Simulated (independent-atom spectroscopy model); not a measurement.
Calculated thin-foil intensities (RBEB ionisation, xraylib yields and rates) for an ideal detector. Only a fixed set of main lines is modelled (Kα, Kβ; from Sc Lℓ, Lη, Lα, Lβ1-4,6,15, Lγ1-3; from Gd Mα and Mβ, which are rough), and Siegbahn partners within 80 eV are merged at their weighted mean. Lines under 0.5 % are left out. Conditions: 120 keV beam, spectrum up to 10 keV.

Problem. Every element of the compound shows at least one peak. Which elements are present, and in what ratio?

```
energy (keV)  relative intensity
       0.183                19.7
       0.525               100.0
       2.767                 2.4
       2.957                0.71
       3.133                63.1
       3.317                24.4
       3.389                 6.2
       3.528                 6.4
       3.718                 2.5
       3.795                 2.1
       3.951                 1.1
       4.142                0.70
       4.285                56.0
       4.620                24.9
       4.690                 9.9
       4.935                 8.5
       5.281                 3.9
       5.549                 2.2
```

In this model the signal per atom, relative to the largest, is 0.312 for the peak at 0.183, 0.528 for the peak at 0.525, 1.00 for the peak at 3.133, 0.887 for the peak at 4.285.

Solution. CsCdBO₃. Assignments: 0.183 B Kα1,2, 0.525 O Kα1,2, 2.767 Cd Lℓ, 2.957 Cd Lη, 3.133 Cd Lα1,2, 3.317 Cd Lβ1, 3.389 Cd Lβ3,4, 3.528 Cd Lβ2,15, 3.718 Cd Lγ1, 3.795 Cs Lℓ, 3.951 Cd Lγ2,3, 4.142 Cs Lη, 4.285 Cs Lα1,2, 4.620 Cs Lβ1, 4.690 Cs Lβ3,4, 4.935 Cs Lβ2,15, 5.281 Cs Lγ1, 5.549 Cs Lγ2,3. Intensity over signal per atom gives B 19.7/0.312 ≈ 63, O 100.0/0.528 ≈ 190, Cd 63.1/1.00 ≈ 63, Cs 56.0/0.887 ≈ 63, in the ratio 1 : 3 : 1 : 1.
